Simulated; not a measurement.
Input:

Input:
```yaml
crystal:
  lattice:
    - [2.3762759055, 1.3719435337, 4.3264136105]
    - [-2.3762759055, 1.3719435337, 4.3264136105]
    - [0.0, -2.7438870674, 4.3264136105]
  atoms:
    - { symbol: Al, position: [0.3518213842, 0.3518213842, 0.3518213842] }
    - { symbol: Al, position: [0.1481786158, 0.1481786158, 0.1481786158] }
    - { symbol: Al, position: [0.6481786158, 0.6481786158, 0.6481786158] }
    - { symbol: Al, position: [0.8518213842, 0.8518213842, 0.8518213842] }
    - { symbol: O, position: [0.5562208719, 0.9437791281, 0.25] }
    - { symbol: O, position: [0.25, 0.5562208719, 0.9437791281] }
    - { symbol: O, position: [0.9437791281, 0.25, 0.5562208719] }
    - { symbol: O, position: [0.4437791281, 0.0562208719, 0.75] }
    - { symbol: O, position: [0.75, 0.4437791281, 0.0562208719] }
    - { symbol: O, position: [0.0562208719, 0.75, 0.4437791281] }
kpoints:
  mp_grid: { grid: [5, 5, 5] }
hamiltonian:
  xc: hse06
  pseudopotentials: { kind: paw }
scf:
  occupations: { method: fixed }
checkpoint: { read: static.run }
output: { bader: true, populations: true }
```

Output (shortened):

```
WARN checkpoint.read: basis.xc_grid differs: saved 2, current 1 (points along each axis for each point of the dense box …
WARN checkpoint.read: where the exact-exchange loop starts from the saved orbitals it accepts no state on its first cycle, because this run solves another …
Pseudopotential: Al, paw, valence charge 3
Pseudopotential: O, paw, valence charge 6
Functional definition: HSE06
davidson cushion auto → on  (no smearing: the cushion is to keep the highest requested band from converging to the state above it …
Crystal: 10 atoms, lattice volume = 84.628 Å³
Basis set: ecut = 420 eV, 1641 PW (Γ)
Bands: 34, of which v1, the nominal top of the filled ones, is band 24 counted from 1 (23 counted from 0)
Symmetry: 12 space group operations
Space group: R-3c (ITA 167), of the structure as read, at distance tolerance 4.4e-5 Å
k-points: 19 of 125
Exchange kernel: α = 0.2500, screened, ω = 0.2079 Å⁻¹, Wigner–Seitz truncation, v(0) = 1046.7041 eV·Å³, q-mesh 5×5×5, nearest image of the exchange supercell L …
Frozen-core exchange: fock
iter 1 solved again at ethr=2.14e-10 eV; its pass at ethr=1.00e-1 eV (dr2=1.03e-7 eV) is discarded
SCF iter   1: F=—  HF=-5570.996205 eV  |F-HF|=—  |Δ(HF+E_count)|=         —  Δρ=3.17e-5  dr2=4.88e-7  ethr=2.14e-10  ⟨swp⟩=9.1  Hψ=3722  notcnv=0
preconditioner: auto → none
SCF iter   2: F=-5570.996205 eV  HF=-5570.996205 eV  |F-HF|=2.77e-8  |Δ(HF+E_count)|=   1.56e-7  Δρ=1.25e-5  dr2=9.07e-8  ethr=2.14e-10  ⟨swp⟩=4.0  Hψ=2136  notcnv=0
SCF 1 converged in 2 iterations: F = -5570.996205 eV  dr2 = 9.07e-8
hybrid outer 1: dexx = +1.571e-7 eV, tail = 3.79e-6 eV
Crystal: 10 atoms, lattice volume = 84.628 Å³
Exchange kernel: α = 0.2500, screened, ω = 0.2079 Å⁻¹, Wigner–Seitz truncation, v(0) = 1046.7041 eV·Å³, q-mesh 5×5×5, nearest image of the exchange supercell L …
Frozen-core exchange: fock
SCF iter   1: F=—  HF=-5570.996249 eV  |F-HF|=—  |Δ(HF+E_count)|=         —  Δρ=2.63e-5  dr2=3.90e-7  ethr=3.94e-8  ⟨swp⟩=2.9  Hψ=1446  notcnv=0
preconditioner: auto → none
iter 2 solved again at ethr=5.61e-11 eV; its pass at ethr=8.05e-10 eV (dr2=2.69e-8 eV) is discarded
SCF iter   2: F=-5570.996249 eV  HF=-5570.996249 eV  |F-HF|=2.12e-8  |Δ(HF+E_count)|=   1.17e-7  Δρ=8.32e-6  dr2=4.09e-8  ethr=5.61e-11  ⟨swp⟩=2.7  Hψ=3514  notcnv=0
SCF 2 converged in 2 iterations: F = -5570.996249 eV  dr2 = 4.09e-8
hybrid outer 2: dexx = +1.218e-7 eV, tail = 8.62e-8 eV, Δε = 9.42e-4 eV (about 1.80e-4 eV left of the loop's levels)
hybrid SCF converged: 2 outer / 4 inner (+0 warm-up), last move |dexx| = 1.22e-7 eV, tail = 8.62e-8 eV
Stability not checked (fock_operator)
Free energy (F): -5570.996249 eV
Frozen-core exchange: fock
Harris-Foulkes:  -5570.996249 eV  (|F-HF|=2.12e-8)
Internal energy: -5570.996249 eV  (E = F + TS)
E sigma→0 (E₀):  -5570.996249 eV
Fermi energy:    6.514187 eV
--- Per-component energies (eV) ---
  E_band       = -17.926565
  E_kinetic    = 1191.759468
  E_local      = -1976.531370  (includes V_loc(G=0)·N_el)
  E_nonlocal   = 316.588555
  E_hartree    = 736.282243
  E_xc         = -494.867633
  E_vxc        = -557.794208  (∫ρ·V_xc dr)
  E_exx        = -136.493221  (= α·E_x^exact, valence–valence)
  E_paw        = -2806.710327  (= ΣΔE_a)
  E_vpaw       = -191.549401  (= ΣTr[D̂ρ^β])
  E_aug_tail   = 0.015025  (compensation charges beyond the density's cutoff)
  E_ewald      = -2400.699637
  E_core_change = -0.339352  (= ΣΔE_core)
  E_smearing   =  0.000000  (= −TS)
  E_closure    =  0.000000  (closes the sum)
  Σ components = -5570.996249   (vs F -5570.996249, Δ=0.00e0)
  [band-id]    e_kinetic+e_local+e_nonlocal+2·e_hartree+e_vxc+2·e_exx+e_vpaw+e_augmentation_tail = -17.933887   (vs E_band -17.926565, Δ=-7.32e-3)
--- Band table (eV; the first three rows and the last of 19) ---
  k-point 0: bands = ["-14.3782", "-11.9301", "-11.6312", "-11.6312", "-11.2999", "-11.2999", "-0.8448", "0.2177", "0.6039", "0.6039", "1.7767", "1.8543", "1.8543", "2.9578", "3.3870", "5.0237", "5.0237", "5.1348", "5.1348", "5.9247", "5.9247", "6.4693", …
  k-point 1: bands = ["-14.1613", "-12.0672", "-11.7240", "-11.6693", "-11.3981", "-11.3180", "-0.6242", "-0.0560", "0.3338", "1.1080", "1.4091", "1.8632", "3.0339", "3.7287", "3.7313", "4.3977", "4.7731", "5.0615", "5.1937", "5.3624", "5.6832", "6.0675", …
  k-point 2: bands = ["-13.5616", "-12.7501", "-11.6834", "-11.6071", "-11.5789", "-11.4265", "-0.4513", "-0.1757", "0.5567", "1.1025", "2.2081", "2.6516", "2.9676", "3.6209", "3.9689", "4.3667", "4.5278", "4.9165", "4.9713", "5.0984", "5.4686", "5.7605", …
  k-point 18: bands = ["-13.2892", "-13.0679", "-11.9168", "-11.7329", "-11.3738", "-11.3045", "0.2528", "0.5659", "1.2848", "1.3349", "2.0419", "2.4501", "2.7205", "2.8756", "3.5139", "3.7985", "4.0585", "4.6416", "4.8849", "5.1184", "5.6785", "5.6790", …
  guard bands above this table: 4 of the run's 34 bands. The solve was not asked for them (output.publish_guard_bands: true or output.eigenvalues …
--- Löwdin populations: 10 sites ---
  site symbol       q [e]
     0     Al      1.6579
     1     Al      1.6579
     2     Al      1.6579
     3     Al      1.6579
     4      O      6.8285
     5      O      6.8285
     6      O      6.8285
     7      O      6.8285
     8      O      6.8285
     9      O      6.8285
  spilling = 0.008280 (of n_electrons = 48.000000)
--- Bader charges: 10 sites ---
  site symbol  charge [e]  shift [e]
     0     Al      2.5813     0.0019
     1     Al      2.5813     0.0019
     2     Al      2.5813     0.0019
     3     Al      2.5813     0.0019
     4      O     -1.7209     0.0012
     5      O     -1.7209     0.0012
     6      O     -1.7209     0.0012
     7      O     -1.7209     0.0012
     8      O     -1.7209     0.0012
     9      O     -1.7209     0.0012
  shift: an alarm, by how much a part of what the PAW files miss would move the charge. Where it is large, compare
  with a run on PAW files of another source; a small one proves nothing
  estimated error of the sums over rays = 3.3e-4 e
```

Cost: roughly 4 core-minutes on shared cores.

Symmetry was held in the HSE06 relaxation.

Potentials: the later of the program's two PAW sets.

The program is a plane-wave DFT code.
